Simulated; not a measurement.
Clean, relaxed (100) surface of LiPb, space group Pm-3m (No. 221) (top face towards +c; atoms held fixed, by place in the list: 1, 2, 3):

```xyz
6
Lattice="3.5761 0.0000 0.0000 0.0000 3.5761 0.0000 0.0000 0.0000 25.9403" Properties=species:S:1:pos:R:3 pbc="T T T"
Li    1.7881    1.7881    8.5000
Pb    0.0000    0.0000   10.2881
Li    1.7881    1.7881   12.0761
Pb    0.0000    0.0000   13.9174
Li    1.7881    1.7881   15.5621
Pb    0.0000    0.0000   17.3151
```

These are results of an electronic-structure code, DFT PBE, scalar-relativistic, plane waves, PAW, not measurements. Plane waves to 420 eV, a k mesh through Γ of 8×8×1 on the computed 6-atom cell and Gaussian smearing (0.10 eV); no spin polarisation. A dipole correction removes the field between periodic images along c.

CO is adsorbed on the top face, one adsorbate per 12.8 Å², and relaxed from 3 starting sites (fractions of a and b). E_ads counts from the clean slab and the free adsorbate (spin-polarised where it has unpaired electrons); negative means bound. Heights count from the highest slab atom after relaxation. With the adsorbate the cell is lengthened along c to keep the vacuum.

| start | ends at | E_ads (eV) | height (Å) |
| --- | --- | --- | --- |
| top (Pb) at (0.00, 0.00) | not bound | 0.01 | 4.46 |
| bridge (Pb-Pb) at (0.00, 0.50) | not bound | 0.00 | 3.54 |
| hollow (over Li) at (0.50, 0.50) | not bound | -0.03 | 2.75 |

It doesn't bind at this level of theory (ends above -0.1 eV count as unbound; no dispersion correction).

Each end is the local minimum or symmetric point that its start leads to.

Wall times, where recorded: PBE cell relaxation (2 atoms), 3.5 s on 2 threads of Intel Xeon 6975P-C (Granite Rapids); PBE relaxation (5 runs, 2 to 8 atoms), 27 s to 9.1 min each on one thread (processor not recorded). This isn't a like-for-like benchmark. Some hosts were shared with other jobs. The program was a development build.
